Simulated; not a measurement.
AlN:
```cif
data_Al4N4
_chemical_formula_sum 'N4 Al4'
_space_group_name_H-M_alt 'Fm-3m'
_space_group_IT_number 225
_space_group_name_Hall '-F 4 2 3'
_cell_length_a 4.07059
_cell_length_b 4.07059
_cell_length_c 4.07059
_cell_angle_alpha 90.000
_cell_angle_beta 90.000
_cell_angle_gamma 90.000
loop_
_atom_site_label
_atom_site_type_symbol
_atom_site_symmetry_multiplicity
_atom_site_Wyckoff_symbol
_atom_site_fract_x
_atom_site_fract_y
_atom_site_fract_z
_atom_site_occupancy
N1 N 4 a 0.00000 0.00000 0.00000 1
Al1 Al 4 b 0.50000 0.50000 0.50000 1
```
(The calculation used a cell of 2 atoms; values per cell refer to that cell.)

Relaxed with PBE. The unnamed program at the PBE level (PAW) gives a gap of 4.44 eV.

**Question.** What gap does HSE06 give on the same cell (PAW)?

**Answer.** 5.83 eV, 1.39 eV more. The hybrid was solved on a coarser mesh and at special points; its gap is the smallest among all of these.

```tsv
k	v1 PBE	c1 PBE	v1 HSE06	c1 HSE06
Γ	0.00	5.38	?	?
X	-2.74	4.44	-2.99	5.83
L	-1.05	6.02	?	?
W	-3.85	7.90	?	?
K	-2.25	5.74	?	?
```

**Question.** Top valence (v1) and lowest conduction level (c1) in eV from each method's valence maximum (which need not be a listed point): supply the withheld HSE06 values.

**Answer.** 
- Γ, v1 HSE06: 0.00
- Γ, c1 HSE06: 6.89
- L, v1 HSE06: -1.15
- L, c1 HSE06: 7.40
- K, v1 HSE06: -2.45
- K, c1 HSE06: 7.14
- W, v1 HSE06: -4.12
- W, c1 HSE06: 9.52

Cost on shared cores: the PBE run (SCF on a 12×12×12 mesh, then bands and DOS) around 5 core-seconds (rough), the HSE06 run (SCF on 9×9×9, then a few points) about 60 core-seconds (a rough figure); the tasks are unlike.

This is a known high-pressure phase of the composition, computed here at zero pressure and temperature. The cell was relaxed with PBE under the symmetry of its start; phonons on a q-mesh show no instability.

Potentials: the later of the program's two PAW sets.
